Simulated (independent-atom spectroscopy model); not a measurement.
# Electron backscattering and penetration of GdBi₄O₈

Material: GdBi₄O₈, density 8.641 g/cm³ (from a DFT-relaxed cell). Monte Carlo simulation with 6000 electron tracks, free-atom Dirac elastic cross sections and the Joy-Luo stopping power; no straggling, secondaries or channelling.

Beam tilt 30° from the normal.

```
beam (keV)  backscatter coefficient  mean exit energy / beam energy  depth holding 99 % of tracks (nm)  median deposition depth (nm)  radius holding 90 % of exits (nm)
         2                     0.44                            0.71                                 41                            11                                 19
         7                     0.46                            0.76                                220                            62                                120
        10                     0.47                            0.76                                380                           110                                200
```

Run: 0.53 s of CPU time on 1 thread of Intel(R) Xeon(R) Processor @ 2.60GHz (shared host), peak memory 0.87 GiB.
